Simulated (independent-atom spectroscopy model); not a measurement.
**Simulated characterisation of CsGeCl₃**

Density 3.179 g/cm³ (from a DFT-relaxed cell); formula mass 312 g/mol; mass fractions Cs 42.6 %, Ge 23.3 %, Cl 34.1 %.

**Photon attenuation.** Calculated by the mixture rule from the Elam, Ravel and Sieber tables (narrow beam).

| hν (keV) | μ/ρ (cm²/g) | half-value layer (mm) | photo (%) | coherent (%) | incoherent (%) |
| --- | --- | --- | --- | --- | --- |
| 14.4 | 59.54 | 0.0366 | 97.7 | 2.1 | 0.2 |
| 17.48 | 35.31 | 0.0617 | 96.9 | 2.8 | 0.3 |
| 24.9 | 13.46 | 0.162 | 94.5 | 4.6 | 0.8 |
| 40 | 11.97 | 0.182 | 96.4 | 2.6 | 1.0 |
| 100 | 1.104 | 1.97 | 83.0 | 6.0 | 11.0 |
| 122.1 | 0.6821 | 3.20 | 76.0 | 6.8 | 17.2 |
| 150 | 0.4320 | 5.05 | 66.5 | 7.4 | 26.1 |
| 200 | 0.2498 | 8.73 | 50.5 | 7.6 | 42.0 |
| 356 | 0.1187 | 18.4 | 21.4 | 5.3 | 73.3 |
| 529 | 0.08675 | 25.1 | 10.5 | 3.4 | 86.1 |

**X-ray optical constants.** With n = 1 − δ + iβ, δ and β are computed by summing Henke factors over the formula unit; they are rough near edges. The attenuation length counts photoabsorption alone, and no critical angle is given where β exceeds 0.3 δ.

```
hν (eV)          δ          β  attenuation length (μm)  critical angle (°)
  91.84  4.501e-03  2.089e-02                   0.0514                   –
    117  1.609e-02  1.677e-02                   0.0503                   –
    277  3.572e-03  3.080e-03                    0.116                   –
  392.4  2.359e-03  1.270e-03                    0.198                   –
    532  1.391e-03  5.049e-04                    0.367                   –
    618  1.013e-03  3.136e-04                    0.509                   –
   1740  1.749e-04  4.446e-05                     1.28                1.07
 2984.3  5.983e-05  1.162e-05                     2.85               0.627
  10500  5.237e-06  2.742e-07                     34.3               0.185
```

The total electron density is 0.847 per Å³.

**Photoelectron survey.** Simulated without chemical shifts from Dirac-Slater cross sections, dipole angular factors and TPP-2M paths; analyser transmission is flat. The TPP-2M gap parameter is set to 0, which shortens the paths if the solid is an insulator. At this photon energy non-dipole terms are ignored and TPP-2M is extrapolated. Listed are full shells bound by more than 14 eV, with kinetic energy above 150 eV and area above 1 % of the strongest (a doublet is listed only if both partners pass the cuts on binding and kinetic energy, and then whole if its stronger partner passes 1 %); Auger lines and the 2s levels of N, O and F are left out, and shallow levels are bands in real solids.

Conditions: photon energy 5414.7 eV, 54.7° between source and analyser.

| binding energy (eV) | assignment | relative intensity |
| --- | --- | --- |
| 18.0 | Cl 3s | 1.2 |
| 77.5 | Cs 4d5/2 | 3.4 |
| 79.8 | Cs 4d3/2 | 2.5 |
| 120.8 | Ge 3p3/2 | 3.6 |
| 124.9 | Ge 3p1/2 | 2.0 |
| 161.3 | Cs 4p3/2 | 7.9 |
| 172.4 | Cs 4p1/2 | 4.4 |
| 180.1 | Ge 3s | 4.3 |
| 200.0 | Cl 2p3/2 | 2.9 |
| 202.0 | Cl 2p1/2 | 1.5 |
| 232.3 | Cs 4s | 4.8 |
| 270.0 | Cl 2s | 11.3 |
| 726.6 | Cs 3d5/2 | 18.2 |
| 740.5 | Cs 3d3/2 | 13.1 |
| 1003.0 | Cs 3p3/2 | 34.5 |
| 1071.0 | Cs 3p1/2 | 18.9 |
| 1211.0 | Cs 3s | 17.4 |
| 1217.0 | Ge 2p3/2 | 23.7 |
| 1248.1 | Ge 2p1/2 | 12.8 |
| 1414.6 | Ge 2s | 22.6 |
| 2822.0 | Cl 1s | 100.0 |
